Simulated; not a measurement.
**CdTe, first-principles data**

CdTe:
```
CELL_PARAMETERS angstrom
      0.00000     3.04234     3.04234
      3.04234     0.00000     3.04234
      3.04234     3.04234     0.00000
ATOMIC_POSITIONS crystal
  Cd 0.00000 0.00000 0.00000
  Te 0.50000 0.50000 0.50000
```

Space group Fm-3m (No. 225), rock salt; conventional cell a = b = c = 6.0847 Å, α = β = γ = 90.00°.

Method: plane-wave PAW r²SCAN. Geometry: relaxed at this level of theory. Other levels are named where they apply.

### Cell and energy

```yaml
volume_per_atom: 28.16 Å³
density: 7.08 g/cm³
Formation energy from the elements (no fitted shifts): -0.40 eV/atom
```

### Electronic structure

```yaml
electronic_character: metallic (no gap)
Density of states at the Fermi level: 0.38 states/eV per atom (mean over ±0.08 eV)
Gap with spin–orbit coupling: none (metallic)
Z2 indices of the occupied bands with spin–orbit coupling: 0;(000)
```

### Mechanics

```yaml
Bulk modulus (Birch–Murnaghan fit): 53.2 GPa
Pressure derivative B′: 4.8
Elastic constants (relaxed ions, GPa): C11 = 91.5, C12 = 34.0, C44 = 20.7
mechanical_stability: stable (all eigenvalues of C positive)
hill_bulk_and_shear_moduli: 53.1 and 23.6 GPa
Young's modulus: 61.7 GPa
Poisson's ratio: 0.31
debye_temperature_from_the_elastic_constants: 200 K
```

### Phonons

```yaml
highest_zone_centre_frequency: 70 cm⁻¹
zone_centre_stability: no imaginary mode at Γ
```

### Charges

```yaml
bader_charges: Cd +0.69, Te -0.69 e
```

This is a known high-pressure phase of the composition, computed here at zero pressure and temperature. Symmetry was held in the r²SCAN relaxation. As this level gives no gap, shear constants depend on the k-mesh and smearing (Fermi–Dirac, 0.1 eV here). As this level gives no gap, phonon frequencies hold no LO–TO term and depend on the k-mesh and smearing (Fermi–Dirac, 0.1 eV here). The references are the lowest solids computed at this level, not always the standard phases. Spin–orbit coupling is left out wherever it is not named.

Potentials: the earlier of the program's two PAW sets. The files were generated under PBE; for other functionals the program regenerates the frozen cores, and for LDA and PBEsol the local potential too.
